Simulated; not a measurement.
**All-electron single point on TaNi**

System: TaNi in a generated model structure, space group F-43m, 2 atoms, 20.62 Å³ an atom.

```
Ta Ni
1.0
    -2.74210    0.00000    2.74210
     0.00000    2.74210    2.74210
    -2.74210    2.74210    0.00000
Ta Ni
1 1
Cartesian
  0.0000 0.0000 0.0000
  -1.3711 1.3711 1.3711
```

Method: PBE, scalar-relativistic, point nuclei, basis target 0.25 meV an atom; all-electron full-potential LAPW. Sampling: 6×6×6 (shift 0.5, 0.5, 0.5) k-points, Fermi–Dirac smearing of 0.05 eV. Collinear spin, started from 0, 1 μB on the atoms as listed. The k mesh is on the coarse side. The magnetic state is the lowest met from this start; another order may lie lower. The mesh has less symmetry than the crystal, so forces and stress needn't keep the space group. Atoms are numbered as listed.

(1) What forces and stress does this run give? Where do the moments end?

Answers

(1) 
| atom | Fx (eV/Å) | Fy (eV/Å) | Fz (eV/Å) |
| --- | --- | --- | --- |
| Ta1 | -0.005 | 0.005 | 0.005 |
| Ni2 | 0.005 | -0.005 | -0.005 |

Stress tensor (GPa, compression positive), pressure -0.47 GPa:
```
-0.47  0.13  0.13
 0.13 -0.47 -0.13
 0.13 -0.13 -0.47
```

Absolute spin moment 0.00 μB a cell, net 0.00.

Run time: the PBE single point behind this (2 atoms in its input) needed 93 s on one thread (processor not recorded). The command was `dft run in.yaml --backend cpu --pin off --plain --threads 1 --events-out e.ndjson --runs-dir o`. The host was shared, and the program was a development build.
